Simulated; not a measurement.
Input:

TiPbO₃ (cubic perovskite, Pm-3m), a = b = c = 3.9665 Å, α = β = γ = 90.00°.

This is the PBE-relaxed structure.

Question: All from PBE in a plane-wave PAW code, unless another level is named. Estimate the gap with spin–orbit coupling.

Answer: 1.62 eV.

Question: Next, the electron effective mass with spin–orbit coupling, band 2 of 2 at the edge?

Answer: 0.47 along [100], 0.56 along [110], 0.67 along [111] (mₑ).

Question: What about the electron effective mass with spin–orbit coupling, band 1 of 2 at the edge?

Answer: 1.4 along [100], 0.93 along [110], 0.73 along [111] (mₑ).

Question: Give the hole effective mass.

Answer: 0.24, 0.77, 0.77 mₑ (principal values).

Question: Predict the HSE06 gap on the PBE cell.

Answer: 2.75 eV.

This is a known high-temperature phase of the composition, computed here at zero pressure and temperature. Symmetry was held in the PBE relaxation. At this level the phase is dynamically unstable (imaginary phonons). The run is not spin-polarised. Scalar-relativistic: spin–orbit coupling is off unless named, which matters more the heavier the elements.

Potentials: the later of the program's two PAW sets.
